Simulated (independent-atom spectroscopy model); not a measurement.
**X-ray reflectivity of WO₃ / Si**

Simulated: specular X-ray reflectivity by Parratt recursion with Névot-Croce roughness and Henke factors; no beam divergence or background; θ is the grazing angle of incidence, not 2θ. Photon energy 17479.3 eV; layers from the top.

```csv
layer,density (g/cm³),thickness (nm),roughness of its top (nm)
WO₃,7.05,2.23,0.54
Si,2.33,substrate,0.66
```

(θ (°), log₁₀ R): (0.100, -0.07), (0.150, -1.09), (0.200, -1.48), (0.250, -1.77), (0.300, -2.03), (0.350, -2.28), (0.400, -2.52), (0.450, -2.77), (0.500, -3.03), (0.550, -3.29), (0.600, -3.58), (0.650, -3.88), (0.700, -4.20), (0.750, -4.53), (0.800, -4.88), (0.850, -5.21), (0.900, -5.49), (0.950, -5.68), (1.000, -5.81), (1.050, -5.91), (1.100, -6.03), (1.150, -6.16), (1.200, -6.32), (1.250, -6.50), (1.300, -6.70), (1.350, -6.93), (1.400, -7.16), (1.450, -7.42), (1.500, -7.69), (1.550, -7.96), (1.600, -8.24), (1.650, -8.52), (1.700, -8.80)

The reflectivity stays below one half from 0.15° on. Away from its ends the grid shows no minima deeper than 0.02 in log₁₀ R, and log₁₀ R is -8.8 at 1.7°.
